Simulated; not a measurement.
ZrGeS:
```
ZrGeS
1.0
    3.64029     0.00000     0.00000
    0.00000     3.64029     0.00000
    0.00000     0.00000     8.06354
Zr Ge S
2 2 2
Direct
  0.00000   0.50000   0.72528
  0.50000   0.00000   0.27472
  0.50000   0.50000   0.00000
  0.00000   0.00000   0.00000
  0.00000   0.50000   0.37841
  0.50000   0.00000   0.62159
```

Relaxed with r²SCAN.

**Question.** Decompose the optical modes at the zone centre into irreducible representations, and say which are infrared and Raman allowed.

**Answer.** Point group 4/mmm: Γ_opt = 2A1g + 2A2u + B1g + 3Eg + 2Eu. Infrared: A2u, Eu. Raman: A1g, B1g, Eg.

**Question.** Assign frequencies (DFPT, DFT-r²SCAN with PAW potentials).

**Answer.** Eg 121, Eu 130, B1g 175, A1g 200, Eg 220, A2u 232, Eu 241, A2u 284, Eg 294, A1g 294 cm⁻¹.

Subscripts of B labels follow the axes of the standard setting.

Space group P4/nmm. The workflow started from a Materials Project entry (that database holds measured and hypothetical structures alike); the Crystallography Open Database files this formula in space group No. 129, but the cells were not matched. Its standing as an ambient phase is unchecked. The r²SCAN relaxation kept the symmetry of its start; its stability against distortions is not shown here. No spin polarisation was allowed. As this level gives no gap, phonon frequencies hold no LO–TO term and depend on the k-mesh and smearing (Fermi–Dirac, 0.1 eV here).

Potentials: the later of the program's two PAW sets.
